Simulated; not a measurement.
According to DFT-PBEsol with PAW potentials, BaNbHO₂ in the tetragonal phase (P4/mmm; Ba on 1d, Nb on 1a, O on 2f, H on 1b) relaxes to a = 4.106 Å, c = 3.915 Å. Ba has 12 nearest neighbours from 2.84 Å (cuboctahedral); Nb has 6 nearest neighbours from 1.96 Å (octahedral). Against the elements it lies at -1.97 eV/atom, with no fitted shifts.

Electronic character: metallic (no gap). Gap from PBEsol with spin–orbit coupling: none (metallic). The magnetic state found is non-magnetic (starting moments vanished).

The bulk modulus is 1340 kbar. The highest mode at Γ lies at 170.1 meV.

The start of the workflow was typed in or built on a structure type; neither database checked (COD, Materials Project) lists it. Its standing as an ambient phase is unchecked. The cell was relaxed with PBEsol under the symmetry of its start; its stability against distortions is not shown here. The workflow began spin-polarised and lost its moments. The references are the lowest solids computed at this level, not always the standard phases (solids in place of the gases). Spin–orbit coupling is left out wherever it is not named.

Potentials: the earlier of the program's two PAW sets. The files were generated under PBE; for other functionals the program regenerates the frozen cores, and for LDA and PBEsol the local potential too.
